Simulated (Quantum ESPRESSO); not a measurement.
Field gradients of K2MgF4 from the PAW reconstruction of the field gradient on a scalar-relativistic PBE ground state (a modified build of Quantum ESPRESSO, JTH datasets), 22.5 Ha, k-mesh 8×8×8 through Γ:

```xyz
7
Lattice="-1.9768 1.9768 6.5602 1.9768 -1.9768 6.5602 1.9768 1.9768 -6.5602" Properties=species:S:1:pos:R:3 pbc="T T T"
K      0.0000     0.0000     8.4975
K      0.0000     0.0000     4.6228
Mg     0.0000     0.0000     0.0000
F      0.0000     1.9768     0.0000
F      1.9768     0.0000     0.0000
F      0.0000     0.0000    11.1198
F      0.0000     0.0000     2.0005
```
Geometry: a computed entry of the Materials Project; it was not checked against measured cells. It is K2MgF4 in I4/mmm; whether this form has been observed was not checked. Stability against distortions was not tested. Forces on the atoms reach 0.24 eV/Å at this level.

Vzz is the sum of three terms, each taken along its main axis: the smooth valence density, the ions (nucleus and frozen core) with the augmentation charges of all other spheres, and the all-electron minus smooth density in the atom's own sphere. The split hangs on the datasets.  Cores are frozen. Against all-electron runs on small test molecules, this scheme's |Vzz| missed by +10 % on K, −6 to +4 % (−29 % in KF) on F.

| site | smooth valence density | ions and other spheres | own sphere | Vzz (a.u.) |
|---|---|---|---|---|
| K (atoms 1, 2) | -0.038 | 0.034 | (withheld) | (withheld) |
| F1 (atoms 4, 5) | -0.151 | 0.231 | (withheld) | (withheld) |
| F2 (atoms 6, 7) | -0.104 | 0.143 | (withheld) | (withheld) |

Problem. What belongs in the gaps?

Solution. 
- K (atoms 1, 2), own sphere: -0.056
- K (atoms 1, 2), Vzz (a.u.): -0.061
- F1 (atoms 4, 5), own sphere: 0.343
- F1 (atoms 4, 5), Vzz (a.u.): 0.423
- F2 (atoms 6, 7), own sphere: 0.163
- F2 (atoms 6, 7), Vzz (a.u.): 0.201
